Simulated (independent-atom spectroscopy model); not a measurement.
**BaHfS₃: electron backscattering and penetration**

Material: BaHfS₃, density 5.549 g/cm³ (from a DFT-relaxed cell). Monte Carlo simulation with 6000 electron tracks, free-atom Dirac elastic cross sections and the Joy-Luo stopping power; no straggling, secondaries or channelling.

Beam tilt 60° from the normal.

```csv
beam (keV),backscatter coefficient,mean exit energy / beam energy,depth holding 99 % of tracks (nm),median deposition depth (nm),radius holding 90 % of exits (nm)
7,0.55,0.78,310,73,180
20,0.58,0.80,1500,400,900
25,0.57,0.81,2300,600,1300
```

Run: 1.5 s of CPU time on 1 thread of Intel(R) Xeon(R) Processor @ 2.60GHz (shared host), peak memory 0.87 GiB.
